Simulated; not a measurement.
Input:

AlPd:
```
AlPd
1.0
    3.05103     0.00000     0.00000
    0.00000     3.05103     0.00000
    0.00000     0.00000     3.05103
Pd Al
1 1
Direct
  0.00000   0.00000   0.00000
  0.50000   0.50000   0.50000
```

This is the r²SCAN-relaxed structure.

Question: All from DFT-r²SCAN with PAW potentials, unless another level is named. Estimate the Debye temperature from the elastic constants.

Answer: 383 K.

Question: What about the elastic constants (relaxed ions, GPa)?

Answer: C11 = 213, C12 = 150, C44 = 92.0.

Space group Pm-3m (CsCl type). The start of the workflow was typed in or built on a structure type; the Crystallography Open Database copy checked does not list it. Its standing as an ambient phase is unchecked. Symmetry was held in the r²SCAN relaxation; its stability against distortions is not shown here. The run is not spin-polarised. As this level gives no gap, shear constants depend on the k-mesh and smearing (Fermi–Dirac, 0.1 eV here).

Potentials: the later of the program's two PAW sets.
